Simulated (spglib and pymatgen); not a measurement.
Space group P6/mmm (No. 191); a = 2.991 Å, b = 2.991 Å, c = 3.263 Å, α = 90.00°, β = 90.00°, γ = 120.00°

| atom | site | symmetry | x | y | z |
|---|---|---|---|---|---|
| Al | 1a | 6/mmm | 0.0000 | 0.0000 | 0.0000 |
| B | 2d | -6m2 | 0.3333 | 0.6667 | 0.5000 |

All B atoms are moved by 0.15 Å along [001], the rest is kept.

**Question.** Which space group has the crystal after this change?

**Answer.** Hexagonal, point group 6mm (order 12, from 24), Pearson symbol hP3. Geometry alone; nothing is said of energy. Sites in one of the equivalent settings:

Space group P6mm (No. 183); a = 2.991 Å, b = 2.991 Å, c = 3.263 Å, α = 90.00°, β = 90.00°, γ = 120.00°

| atom | site | symmetry | x | y | z |
|---|---|---|---|---|---|
| Al | 1a | 6mm | 0.0000 | 0.0000 | 0.0000 |
| B | 2b | 3m. | 0.3333 | 0.6667 | 0.5460 |

The structure is the DFT-relaxed one (GGA, GGA+U or r2SCAN) of Materials Project entry mp-944. (spglib and pymatgen; tolerance 0.01 Å.)
